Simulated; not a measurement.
## AlB2-type AcPd₂

Computed with an electronic-structure code (plane waves, PAW, 600 eV cutoff): PBE, scalar-relativistic, no spin polarisation, Γ-centred 8×8×8 mesh, 0.05 eV Gaussian smearing; PAW files: the program's generated set soft_2.

```cif
data_structure
_symmetry_space_group_name_H-M 'P6/mmm'
_symmetry_Int_Tables_number 191
_cell_length_a 4.5982
_cell_length_b 4.5982
_cell_length_c 4.0345
_cell_angle_alpha 90.000
_cell_angle_beta 90.000
_cell_angle_gamma 120.000
_cell_volume 73.87
loop_
_atom_site_label
_atom_site_type_symbol
_atom_site_symmetry_multiplicity
_atom_site_Wyckoff_symbol
_atom_site_fract_x
_atom_site_fract_y
_atom_site_fract_z
_atom_site_occupancy
Ac1 Ac 1 a 0.00000 0.00000 0.00000 1
Pd1 Pd 2 d 0.33333 0.66667 0.50000 1
```

The cell came from substitution into a structure type; no database entry of this phase was matched, which doesn't show that none exists.

Cell and atoms are those of this level's equilibrium.

The run used a cell of 3 atoms; the mesh refers to it.

```
Volume                                                : 24.62 Å³/atom
Band gap                                              : zero (metallic)
Bader charges                                         : Ac 1.67; Pd -0.84 e
f electrons (orthogonalised atomic orbitals)          : Ac 0.49
Formation energy from the elements (0 K, uncorrected) : -0.77 eV/atom
```

Q: Estimate the density of states at the Fermi level at this level of theory (PBE).

A: 0.71 states/(eV·atom).

Q: What does PBE give for the bulk modulus (Birch–Murnaghan)?

A: 75 GPa.

With 57 valence electrons in the calculation's cell and no magnetic order, the bands, two electrons each, can't all be full or empty: band theory demands a metal. (Only strong correlation, outside this picture, could make a Mott insulator of it.)

Spin–orbit coupling, which matters for such heavy elements, is left out.

Wall times with 3 atoms in the input, where recorded: PBE fixed-volume relaxation (7 runs), 24 to 40 s each; PBE single point, 53 s. They ran on 2 threads (processor not recorded). The times give a sense of scale, and aren't a controlled comparison. The program was a development build.
